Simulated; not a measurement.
Task: BaO2 (MoSi2 or CaC2 type, space group No. 139) is relaxed with DFT-PBE with PAW potentials. What lattice parameters of the conventional cell result?

Result: a = 3.835 Å, c = 6.923 Å.

Task: Give the free coordinates with the occupied sites.

Result: In one choice of origin and axes:

| atom | site | symmetry | x | y | z |
|---|---|---|---|---|---|
| Ba | 2a | 4/mmm | 0.0000 | 0.0000 | 0.0000 |
| O | 4e | 4mm | 0.0000 | 0.0000 | 0.3923 |

Task: Is it a metal or does it have a gap at this level?

Result: A gap of 2.31 eV, direct.

Space group I4/mmm (MoSi2 or CaC2 type). The first step of the workflow began from a Materials Project structure, measured or hypothetical; the Crystallography Open Database files this formula in space group No. 139, but the cells were not matched. Its standing as an ambient phase is unchecked. Symmetry was held in the PBE relaxation; whether a distortion lowers the energy is not shown. Scalar-relativistic: spin–orbit coupling is off unless named, which matters more the heavier the elements.

Potentials: the later of the program's two PAW sets.
